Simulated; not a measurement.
## Is this Hf3Si2F stable against decomposition?

The calculation used an electronic-structure code, DFT PBE, scalar-relativistic, plane waves, PAW. Settings: cutoff 420 eV, Γ-centred meshes spaced at most about 0.3 Å⁻¹, and about 0.25 Å⁻¹ or finer for metals (2π included), Gaussian smearing. No spin polarisation.

Formation energies are uncorrected and refer to the elements' standard structures at the same level (F₂ as a molecule).

Temperature and zero-point effects are left out. Spin–orbit coupling, which can matter for Hf, is left out. A magnetic state wasn't ruled out in cells without spin, among them Hf3Si2F P-6m2.

The competitors are the elements and 7 reference phases of this chemical system (from databases or known types: Hf2Si, Hf3Si2, Hf5Si3, HfF4, HfSi, HfSi2, SiF4), relaxed at the same level; other known phases may be missing.

The candidate was reached from: La2Al3Ge type (P-6m2).

```cif
data_structure
_symmetry_space_group_name_H-M 'P 1'
_symmetry_Int_Tables_number 1
_cell_length_a 4.5411
_cell_length_b 4.5411
_cell_length_c 5.7901
_cell_angle_alpha 90.000
_cell_angle_beta 90.000
_cell_angle_gamma 120.000
_cell_volume 103.40
loop_
_atom_site_label
_atom_site_type_symbol
_atom_site_fract_x
_atom_site_fract_y
_atom_site_fract_z
_atom_site_occupancy
Hf1 Hf 0.00000 0.00000 0.50000 1
Hf2 Hf 0.33333 0.66667 0.00000 1
Hf3 Hf 0.33333 0.66667 0.50000 1
Si1 Si 0.66667 0.33333 0.27948 1
Si2 Si 0.66667 0.33333 0.72052 1
F1 F 0.00000 0.00000 0.00000 1
```

**Question.** Into what would it decompose?

**Answer.** Its formation energy is -0.411 eV/atom. The lowest competing mixture at this composition is this:

```csv
phase,space group,source,share of atoms,ΔE_f (eV/atom)
HfF4,C2/c (No. 15),Materials Project,0.2083,-3.710
HfSi,Pnma (No. 62),Materials Project,0.1667,-0.813
Hf3Si2,P4/mbm (No. 127),Materials Project,0.6250,-0.797
```

The mixture lies at -1.406 eV/atom, and the candidate lies 0.99 eV/atom above it (1.00 eV/atom from unrounded values). The candidate matches no cell in the subsets of the Crystallography Open Database and the Materials Project at hand. A phase this far over the hull is unlikely to be made.
